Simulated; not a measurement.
A starting guess for Pd:

```xyz
1
Lattice="0.0000 1.9450 1.9450 1.9450 0.0000 1.9450 1.9450 1.9450 0.0000" Properties=species:S:1:pos:R:3 pbc="T T T"
Pd     0.0000     0.0000     0.0000
```

### Question
What pressure does DFT-r²SCAN+D4 with PAW potentials find here?

### Answer
1.8 GPa.

### Question
Cell and atoms are relaxed under the start's symmetry. What changes?

### Answer
The volume grows by 0.9 % and the energy changes by -1 meV/atom; space group Fm-3m. Structure at the end of this first relaxation, on a 14×14×14 k-mesh:
```xyz
1
Lattice="0.0000 1.9511 1.9511 1.9511 0.0000 1.9511 1.9511 1.9511 0.0000" Properties=species:S:1:pos:R:3 pbc="T T T"
Pd     0.0000     0.0000     0.0000
```

The cell was relaxed with r²SCAN+D4 under the symmetry of its start. The run is not spin-polarised. The pairwise dispersion correction was not fitted to metals.

Potentials: the earlier of the program's two PAW sets. The files were generated under PBE; for other functionals the program regenerates the frozen cores, and for LDA and PBEsol the local potential too.
